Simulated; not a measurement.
AgSnF₆ in space group P-1 (No. 2; Pearson symbol aP8) under volume change, r²SCAN in a plane-wave PAW code, shape and atoms relaxed at each volume.

```json
[
 {"V (Å³/atom)": "13.223", "E − E(relaxed) (meV/atom)": "11.4", "P (GPa)": "3.39", "gap on the k-mesh (eV)": "0.89"},
 {"V (Å³/atom)": "13.659", "E − E(relaxed) (meV/atom)": "4.4", "P (GPa)": "1.85", "gap on the k-mesh (eV)": "0.89"},
 {"V (Å³/atom)": "14.095", "E − E(relaxed) (meV/atom)": "1.0", "P (GPa)": "0.75", "gap on the k-mesh (eV)": "0.90"},
 {"V (Å³/atom)": "14.531", "E − E(relaxed) (meV/atom)": "0.0", "P (GPa)": "0.00", "gap on the k-mesh (eV)": "0.90"},
 {"V (Å³/atom)": "14.967", "E − E(relaxed) (meV/atom)": "[?]", "P (GPa)": "[?]", "gap on the k-mesh (eV)": "[?]"},
 {"V (Å³/atom)": "15.403", "E − E(relaxed) (meV/atom)": "2.4", "P (GPa)": "-0.77", "gap on the k-mesh (eV)": "0.87"},
 {"V (Å³/atom)": "15.839", "E − E(relaxed) (meV/atom)": "[?]", "P (GPa)": "[?]", "gap on the k-mesh (eV)": "[?]"}
]
```

Task: What belongs in the gaps?

Result: 
- 15.839, E − E(relaxed) (meV/atom): 4.9
- 15.839, P (GPa): -0.97
- 15.839, gap on the k-mesh (eV): 0.84
- 14.967, E − E(relaxed) (meV/atom): 0.7
- 14.967, P (GPa): -0.46
- 14.967, gap on the k-mesh (eV): 0.88

Task: What does a third-order Birch–Murnaghan fit give for V₀, B₀ and B′?

Result: V₀ = 14.54 Å³/atom, B₀ = 20.6 GPa, B′ = 12.9.

The workflow started from a Materials Project entry (that database holds measured and hypothetical structures alike); the Crystallography Open Database files this formula in space group No. 2, but the cells were not matched. Whether it is the stable phase at ambient conditions was not checked. Symmetry was held in the r²SCAN relaxation; its stability against distortions is not shown here. Magnetic state: ferromagnetic, chosen from 3 collinear starts compared on coarse meshes (ties went to the first, and starts can fall back to one state), not a proven ground state. Other orbital occupations within this spin state were not tried. No Hubbard U is applied. Scalar-relativistic: spin–orbit coupling is off unless named, which matters more the heavier the elements.

Potentials: the later of the program's two PAW sets.
